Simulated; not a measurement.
TiS2 (CdI2 type, space group No. 164) at seven volumes, r²SCAN+D4 (plane waves, PAW), shape and atoms relaxed at each. One row is withheld.

```tsv
V (Å³/atom)	P (GPa)
17.733	4.39
18.318	2.49
18.903	1.05
19.487	0.00
20.072	?
20.656	-1.14
21.241	-1.41
```

Question: Fit the shown pressures and predict the withheld one.

Answer: P = (3/2)B₀(x^(7/2) − x^(5/2))[1 + (3/4)(B′ − 4)(x − 1)] with x = (V₀/V)^(2/3). Least squares on the six rows gives V₀ = 19.503 Å³/atom, B₀ = 28.1 GPa, B′ = 11.30. At V = 20.072, x = 0.9810 and P = -0.68 GPa. The run itself gave -0.72 GPa.

Space group P-3m1 (CdI2 type). Symmetry was held in the r²SCAN+D4 relaxation; phonons on a q-mesh show no instability. The run is not spin-polarised.

Potentials: the later of the program's two PAW sets.
